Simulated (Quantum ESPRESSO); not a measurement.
Electric field gradients in MgCl2 (changed cell)

```xyz
3
Lattice="3.6261 0.0000 0.0000 -1.8131 3.1403 0.0000 0.0000 0.0000 6.0167" Properties=species:S:1:pos:R:3 pbc="T T T"
Mg     0.0000     0.0000     0.0000
Cl     0.0000     2.0935     1.3835
Cl     1.8131     1.0468     4.6333
```
The cell was made here from a computed Materials Project entry: strained by +1 % along the unique axis and by -0.5 % across it, atoms relaxed (PBE without dispersion, pw.x of a modified build of Quantum ESPRESSO, symmetry kept). The parent is MgCl2 in P-3m1; whether this form has been observed was not checked. Stability against distortions was not tested. The layers lie 3.2 Å apart; this gap hangs on dispersion, and neither it nor the stacking was checked against the measured crystal.

Computed: field gradients by a PBE PAW density (pw.x of Quantum ESPRESSO, JTH datasets) with the all-electron reconstruction of Petrilli and co-workers, 25 Ha, k-mesh 7×7×4 through Γ.

| site | site symmetry | Vzz (10²¹ V/m²) | η_Q | ∣C_Q∣ (MHz) |
|---|---|---|---|---|
| Mg (atom 1) | -3m | 0.29 | 0.00 | 1.41 (²⁵Mg) |
| Cl (atoms 2, 3) | 3m | -1.92 | 0.00 | 3.79 (³⁵Cl) |

Quadrupole moments taken as inputs (sizes, barn, from the tables of PySCF and pymatgen): ²⁵Mg 0.199, ³⁵Cl 0.0817.

Convention: |Vzz| is the largest principal value, η_Q = (Vxx − Vyy)/Vzz, |C_Q| = |eQVzz/h|. Cores are frozen. Against all-electron runs on small test molecules, this scheme's |Vzz| missed by −3 to −9 % on Cl. Mg had no test against all-electron runs. The structure is static (0 K, no zero-point motion).
